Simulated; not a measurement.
# How far is this Hf2C from the hull?

Level of theory: DFT PBE, scalar-relativistic, plane waves, PAW. All cells share a 420 eV cutoff and Γ-centred k meshes spaced at most about 0.3 Å⁻¹ (about 0.25 or finer for metals, 2π included). No spin polarisation.

Formation energies are uncorrected and refer to the elements' standard structures at the same level.

These are static total energies at zero pressure. These runs have no spin–orbit coupling, which can matter for Hf. The reference form of C is held partly by dispersion forces, which this level lacks.

The competitors are the elements and 1 reference phase of this chemical system (from databases or known types: HfC), relaxed at the same level; other known phases may be missing.

The candidate was reached from: CdCl2 type. The sheet is periodic along a and b; c holds vacuum.

```xyz
3
Lattice="3.2393 0.0000 0.0000 0.0000 3.2393 0.0000 0.0000 0.0000 29.6666" Properties=species:S:1:pos:R:3 pbc="T T F"
Hf    0.0000    1.6197    7.1750
Hf    1.6197    0.0000    9.8250
C     1.6197    1.6197    8.5000
```

Problem. Is it stable, and against what?

Solution. Not stable. Its formation energy is 0.721 eV/atom. The lowest competing mixture at this composition is this:

```
phase      space group             source  share of atoms  ΔE_f (eV/atom)
   Hf                -            element          0.3333         -0.0011
  HfC  Fm-3m (No. 225)  Materials Project          0.6667          -0.918
```

The lowest database cell of Hf (-0.0011) lies slightly below the reference, hence the non-zero entry.

The mixture lies at -0.612 eV/atom, and the candidate lies 1.33 eV/atom above it. The rivals are bulk phases, so the margin includes the cost of making a free sheet.
